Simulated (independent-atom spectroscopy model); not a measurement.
Al: electron backscattering and penetration

Material: Al, density 2.7 g/cm³ (nominal value). Simulated by single-scattering Monte Carlo in a thick homogeneous target (6000 tracks per energy, so values carry statistical noise): Dirac partial-wave elastic cross sections of free atoms and continuous slowing down by the Joy-Luo formula, without straggling or secondary electrons. Tracks are followed down to 3 % of the beam energy or 100 eV, whichever is larger.

Input settings:

```yaml
task: "sem"
elements: ["Al"]
counts: [1]
density: 2.7   # g/cm^3
beam_energy: [3, 5, 20]   # keV
tilt: 0   # deg
```

Beam tilt 0° from the normal.

```
beam (keV)  backscatter coefficient  mean exit energy / beam energy  depth holding 99 % of tracks (nm)  median deposition depth (nm)  radius holding 90 % of exits (nm)
         3                     0.17                            0.62                                140                            50                                 78
         5                     0.17                            0.62                                320                           120                                190
        20                     0.14                            0.60                               3300                          1300                               2000
```

Run: 0.78 s of CPU time on 1 thread of Intel(R) Xeon(R) Processor @ 2.60GHz (shared host), peak memory 0.87 GiB.
